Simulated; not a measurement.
An input:

Input:
```yaml
crystal:
  lattice:
    - [4.3631458803, 0.0, 0.0]
    - [-2.1815729402, 3.7785951728, 0.0]
    - [0.0, 0.0, 14.283821]
  atoms:
    - { symbol: Cd, position: [0.0, 0.0, 0.0] }
    - { symbol: Cd, position: [0.0, 0.0, 0.5] }
    - { symbol: Cd, position: [0.6666666667, 0.3333333333, 0.75018] }
    - { symbol: Cd, position: [0.3333333333, 0.6666666667, 0.25018] }
    - { symbol: Se, position: [0.0, 0.0, 0.81216] }
    - { symbol: Se, position: [0.0, 0.0, 0.31216] }
    - { symbol: Se, position: [0.6666666667, 0.3333333333, 0.56329] }
    - { symbol: Se, position: [0.3333333333, 0.6666666667, 0.06329] }
kpoints:
  mp_grid: { grid: [6, 6, 2] }
basis: { xc_grid: 2 }
hamiltonian:
  xc: pbesol
  pseudopotentials: { kind: paw }
scf:
  occupations: { method: gaussian, width: 0.05 }
relax:
  f_tol: 0.02
  max_steps: 150
  cell: {}
output: { eigenvalues: true }
```

How many symmetry operations and irreducible k-points will the run report?

12 operations, 14 of 72 k-points.

With a cutoff of 420 eV, how many plane waves at Γ?

4649.

It took around 75 core-seconds (rough) on shared server cores.

Space group P6_3mc. A made-up cell: these elements were put on the sites of a structure type. Its sites differ from those of the usual phase in this space group: another stacking or structure type. The PBEsol relaxation kept the symmetry of its start; its stability against distortions is not shown here.

Potentials: the later of the program's two PAW sets.

The program is a plane-wave DFT code.
